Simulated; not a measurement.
# Profile along the Sb–Ga line in hypothetical GaSb (rock salt)

hypothetical GaSb (rock salt)

```xyz
2
Lattice="0.0000 2.8994 2.8994 2.8994 0.0000 2.8994 2.8994 2.8994 0.0000" Properties=species:S:1:pos:R:3 pbc="T T T"
Sb     0.0000     0.0000     0.0000
Ga     2.8994     2.8994     2.8994
```

Fields along a shortest Sb–Ga line of a {100} plane (2.90 Å), from Sb to Ga, interpolated on the slice's grid (step about 0.1 Å). All values below come from PBE (plane waves to 420 eV, PAW, scalar-relativistic). k mesh 14×14×14. These are valence fields of a PAW run, semicore shells included where kept as valence: close to a nucleus they are smooth pseudo fields. GaSb was placed on the rocksalt prototype; in this space group it isn't among the measured cells at hand, so it is a hypothetical phase, unless it forms under other conditions; the measured ambient cells at hand have space group No. 216. GaSb was relaxed with its symmetry unable to fall. Spin-orbit coupling is left out, though Sb is heavy.

| distance from Sb (Å) | valence electron density (e/Å³) | electron localisation function |
|---|---|---|
| 0.00 | 23.12 | x |
| 0.29 | 14.02 | x |
| 0.58 | 3.56 | 0.12 |
| 0.87 | 0.85 | 0.36 |
| 1.16 | 0.39 | 0.49 |
| 1.45 | 0.26 | 0.57 |
| 1.74 | 0.28 | 0.40 |
| 2.03 | 0.53 | 0.29 |
| 2.32 | 2.32 | 0.15 |
| 2.61 | 20.72 | x |
| 2.90 | 52.37 | x |

x: too close to a nucleus for the ELF to mean much.

Density on the Sb–Ga line (2.90 Å) at its density minimum, 1.6 Å from Sb: 0.26 e/Å³. ELF at that point: 0.51. ELF maximum in the middle third of the Sb–Ga line: 0.58, 1.4 Å from Sb.
